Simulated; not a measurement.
MnB$_{4}$ in space group Pnnm (No. 58; Mn on 2a, B on 4g, B on 4g) at seven volumes, DFT-PBEsol with PAW potentials, shape and atoms relaxed at each. One row is withheld.

```
V (Å³/atom)  P (GPa)
-----------  -------
6.466          31.78
6.679          19.57
6.892           9.07
7.105           0.01
7.318          -7.78
7.531              ?
7.745         -20.10
```

Fit the shown pressures and predict the withheld one.

Third-order Birch–Murnaghan: P = (3/2)B₀(x^(7/2) − x^(5/2))[1 + (3/4)(B′ − 4)(x − 1)] with x = (V₀/V)^(2/3). Least squares on the six rows gives V₀ = 7.106 Å³/atom, B₀ = 278.3 GPa, B′ = 4.07. At V = 7.531, x = 0.9620 and P = -14.37 GPa. The run itself gave -14.45 GPa.

The first step of the workflow began from a Materials Project structure, measured or hypothetical; the Crystallography Open Database copy checked does not list it. COD files the formula under space group No. 12. Whether it is the stable phase at ambient conditions was not checked. Symmetry was held in the PBEsol relaxation; whether a distortion lowers the energy is not shown. All seven volumes were run ferromagnetic. This is not the lowest state found: of 5 collinear starts compared on coarse meshes, two antiferromagnetic ones ended slightly lower in energy (-896.2175 against -896.2165 eV/atom), and two lost their moments and ended higher.

Potentials: the later of the program's two PAW sets.
